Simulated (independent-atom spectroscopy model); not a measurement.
**X-ray reflectivity of MoSe₂ / W / Nb₂O₅ / Si**

Simulated: specular X-ray reflectivity by Parratt recursion with Névot-Croce roughness and Henke factors; no beam divergence or background; θ is the grazing angle of incidence, not 2θ. Photon energy 17479.3 eV; layers from the top.

| layer | density (g/cm³) | thickness (nm) | roughness of its top (nm) |
| --- | --- | --- | --- |
| MoSe₂ | 6.75 | 5.56 | 0.25 |
| W | 19.2 | 40.1 | 0.36 |
| Nb₂O₅ | 4.52 | 7.14 | 0.44 |
| Si | 2.33 | substrate | 0.29 |

```
θ (°)  log₁₀ R
 0.06    -0.02
 0.07    -0.02
 0.08    -0.02
 0.09    -0.03
  0.1    -0.03
 0.11    -0.03
 0.12    -0.04
 0.13    -0.04
 0.14    -0.05
 0.15    -0.06
 0.16    -0.07
 0.17    -0.08
 0.18    -0.09
 0.19    -0.10
  0.2    -0.13
 0.21    -0.15
 0.22    -0.19
 0.23    -0.24
 0.24    -0.32
 0.25    -0.43
 0.26    -0.62
 0.27    -0.86
 0.28    -1.11
 0.29    -1.17
  0.3    -1.38
 0.31    -1.36
 0.32    -1.34
 0.33    -1.60
 0.34    -1.48
 0.35    -1.42
 0.36    -1.69
 0.37    -1.71
 0.38    -1.54
 0.39    -1.69
  0.4    -1.97
 0.41    -1.82
 0.42    -1.75
 0.43    -1.98
 0.44    -2.27
 0.45    -2.08
```

The reflectivity stays below one half from 0.24° on. Away from its ends the grid shows 5 minima deeper than 0.02 in log₁₀ R, and log₁₀ R is -2.1 at 0.45°. Above the critical angle this step would barely resolve the fastest fringes.
